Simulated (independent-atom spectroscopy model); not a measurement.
Simulated ion backscattering from a thin film (Rutherford cross sections with L'Ecuyer screening, mean atomic weights, no energy loss or resonances); ideal resolution, and atoms about as light as the ion give no peak. Conditions: 2 MeV ⁴He ions, scattering angle 165°.

Q: Which composition gives this spectrum?

| energy (keV) | relative intensity |
| --- | --- |
| 1595 | 85.8 |
| 1787 | 100.0 |

In this model the signal per atom, relative to the largest, is 0.286 for the peak at 1595, 1.00 for the peak at 1787.

A. CeGa₆
B. CeGa
C. CeGa₃
D. Ce₃Ga

A: C. Assignments: 1595 Ga, 1787 Ce. Intensity over signal per atom gives Ga 85.8/0.286 ≈ 300, Ce 100.0/1.00 ≈ 100, in the ratio 3 : 1.
